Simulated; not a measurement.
An input for a plane-wave PAW code:

```yaml
crystal:
  lattice:
    - [0.0, 3.0818251098, 3.0818251098]
    - [3.0818251098, 0.0, 3.0818251098]
    - [3.0818251098, 3.0818251098, 0.0]
  atoms:
    - { symbol: Ra, position: [0.0, 0.0, 0.0] }
    - { symbol: H, position: [0.5, 0.5, 0.5] }
    - { symbol: H, position: [0.25, 0.25, 0.25] }
    - { symbol: H, position: [0.75, 0.75, 0.75] }
basis:
  ecutwfc: 600
  ecutrho_ratio: 5
kpoints:
  mp_grid: { grid: [6, 6, 6] }
hamiltonian:
  xc: pbesol
scf:
  occupations: { method: gaussian, width: 0.05 }
output:
  forces: true
  stress: true
  eigenvalues: true
```

Launched as:
```sh
dft run input.yaml --threads 4 --pin off --max-ram 4096MiB --backend cpu --events-out ev --progress --plain --runs-dir out
```

The cell came from substitution into a structure type; whether the compound takes it is for experiment to say.

Q: Before reading the output: what should come out?

A: Pressure -0.1 GPa, gap on the mesh zero (metallic) (PBEsol, scalar-relativistic).

The output:

```
Pseudopotentials: kind: paw
Pseudopotential: Ra, paw, valence charge 20, recommended cutoff 540 eV (normal), Ra.paw
Pseudopotential: H, paw, valence charge 1, recommended cutoff 420 eV (normal), H.paw
Crystal: 4 atoms, lattice volume = 58.540 Å³
Basis set: ecut = 600 eV, 1917 PW (Γ), exchange–correlation on 80×80×80 points (8 copies of the dense FFT grid, shifted against one another)
Bands: 16, of which v1, the nominal top of the filled ones, is band 12 counted from 1 (11 counted from 0)
Symmetry: 48 space group operations
Space group: Fm-3m (ITA 225), of the structure as read, at distance tolerance 3.9e-5 Å
k-points: 16 of 216
Initial density: superposition of atomic densities (chi_scale 0.1, normalization cell, long waves kept (reshape's long-wave potential 0.00 eV rms))
Initial wavefunctions: pseudopotential atomic-orbital guess
Functional: x = pbesol(κ = 0.804, μ = 0.12346), c = pbesol(β = 0.046)
```

SCF trace (energy estimate counted from the last row):
```tsv
iteration	ΔE (eV)	density residual (eV)
1	-0.365	1.23e0
2	-0.016	1.14e-1
3	9.4e-04	9.24e-3
4	1.9e-04	2.53e-4
5	2.0e-06	1.40e-5
6	0.000	1.27e-7
7	0.000	3.96e-9
```

```
SCF 1 converged in 7 iterations: F = -15231.957199 eV  dr2 = 3.96e-9
SCF converged after 7 iterations
Free energy (F): -15231.957199 eV
E sigma→0 (E₀):  -15231.954251 eV
Entropy (-TS):   -0.005896 eV (-1.474 meV/atom)
Fermi energy:    6.772182 eV
--- Forces (eV/Å), atoms counted from 1 ---
  atom   1  Ra     0.00000000     0.00000000     0.00000000
  atom   2  H      0.00000000     0.00000000     0.00000000
  atom   3  H      0.00000000     0.00000000     0.00000000
  atom   4  H      0.00000000     0.00000000     0.00000000
--- Stress (GPa, compression-positive) ---
       -0.056515       0.000000       0.000000
        0.000000      -0.056515       0.000000
        0.000000       0.000000      -0.056515
  P = ⅓ Tr σ = -0.0565 GPa (-0.565 kbar)
```

Cost: 1.4 s on 4 threads of Arm Neoverse N1 (shared host), peak memory 0.45 GiB.

For elements this heavy, spin–orbit coupling would shift levels and gaps; it isn't included here. The cell is a metal with an odd number of electrons, and spin polarisation wasn't tried. The k-mesh is coarse, so small energy differences aren't converged.
